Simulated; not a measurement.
Gd (hcp (Mg type)), relaxed with PBEsol (plane waves, PAW): a = b = 3.540 Å, c = 5.645 Å, α = β = 90.00°, γ = 120.00°.

| Property | Result |
|---|---|
| B₀ by P(V) fit (GPa) | 37.3 |
| spin order and moments (μB) | antiferromagnetic; net 0.00 per atom; largest site about 7.4 |

### Question
The same phase is relaxed and computed with PBE+D3(BJ) in the same code. What are the cell and these values now?

### Answer
a = b = 3.541 Å, c = 5.659 Å, α = β = 90.00°, γ = 120.00°.

* **B₀ by P(V) fit (GPa)**: 36.8
* **spin order and moments (μB)**: antiferromagnetic; net 0.00 per atom; largest site about 7.5

The 4f shell is in the valence, and the state reached may lie above the lowest one. Spin orders computed, not proven ground states: Gd, hcp (Mg type) with PBEsol antiferromagnetic; Gd, hcp (Mg type) with PBE+D3(BJ) antiferromagnetic. Real gadolinium orders ferromagnetically, so the cells and bulk moduli here belong to a different spin order from the metal's own. All cells were relaxed under the symmetry of their starts (and spin orders); stability against distortions was not tested throughout. No Hubbard U is applied. Scalar-relativistic: spin–orbit coupling is off unless named, which matters more the heavier the elements.

Potentials: the later of the program's two PAW sets.

The program is a plane-wave DFT code.
